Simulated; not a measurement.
ZrAs4Ge2:
```
CELL_PARAMETERS angstrom
      3.86357     0.00000     0.00000
     -1.93179     3.34595     0.00000
      0.00000     0.00000    47.00000
ATOMIC_POSITIONS crystal
  As 0.33333 0.66667 0.39190
  Ge 0.66667 0.33333 0.41547
  As 0.66667 0.33333 0.46701
  Zr 0.00000 0.00000 0.50000
  As 0.33333 0.66667 0.53299
  Ge 0.33333 0.66667 0.58453
  As 0.66667 0.33333 0.60810
```
The layer is periodic in x and y and isolated along z.

Relaxed with PBE. Special points in fractions of this cell's reciprocal vectors: Γ (0.000, 0.000, 0.000); M (0.500, 0.000, 0.000); K (0.333, 0.333, 0.000).

**Question.** List the band energies nearest the Fermi level at these points for the unnamed program at the PBE level (PAW).

**Answer.** In eV from the Fermi level; about four levels below and three above (degenerate sets whole), none deeper than 8.9 eV; points with the same levels are listed once.

```
k                    below                above
-  -----------------------  -------------------
Γ  -1.19 -1.19 -1.09 -1.09  0.17 0.47 0.86 0.86
M  -1.74 -1.26 -0.33 -0.27       0.78 1.13 1.82
K  -2.92 -1.74 -1.74 -1.48       1.02 1.02 1.71
```

Space group P-3m1 (MA2Z4 (octahedral core, outer Z over the far inner Z)-type). The layer was typed in or built on a layer type; whether it exists free-standing was not checked. Symmetry was held in the PBE relaxation; whether a distortion lowers the energy is not shown. No spin polarisation was allowed. Scalar-relativistic: spin–orbit coupling is off unless named, which matters more the heavier the elements.

Potentials: the later of the program's two PAW sets.
